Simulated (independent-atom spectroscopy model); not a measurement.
## X-ray reflectivity of Rh / ZnSe / GaAs

Model calculation of the specular X-ray reflectivity by Parratt recursion with Névot-Croce roughness and Henke factors; no beam divergence or background; θ is the grazing angle of incidence, not 2θ. Photon energy 8047.8 eV; layers from the top.

```tsv
layer	density (g/cm³)	thickness (nm)	roughness of its top (nm)
Rh	12.03	45.8	0.17
ZnSe	5.09	2.68	0.76
GaAs	5.32	substrate	0.74
```

(θ (°), log₁₀ R): (0.070, -0.01), (0.090, -0.01), (0.110, -0.02), (0.130, -0.02), (0.150, -0.02), (0.170, -0.03), (0.190, -0.03), (0.210, -0.03), (0.230, -0.04), (0.250, -0.04), (0.270, -0.05), (0.290, -0.05), (0.310, -0.06), (0.330, -0.07), (0.350, -0.08), (0.370, -0.09), (0.390, -0.10), (0.410, -0.12), (0.430, -0.15), (0.450, -0.21), (0.470, -0.33), (0.490, -0.52), (0.510, -0.74), (0.530, -0.82), (0.550, -1.07), (0.570, -1.07), (0.590, -1.17), (0.610, -1.43), (0.630, -1.32), (0.650, -1.39), (0.670, -1.69), (0.690, -1.63), (0.710, -1.54), (0.730, -1.77), (0.750, -1.99), (0.770, -1.80), (0.790, -1.79), (0.810, -2.06), (0.830, -2.20), (0.850, -1.99)

The reflectivity stays below one half from 0.47° on. Away from its ends the grid shows 4 minima deeper than 0.02 in log₁₀ R, and log₁₀ R is -2.0 at 0.85°.
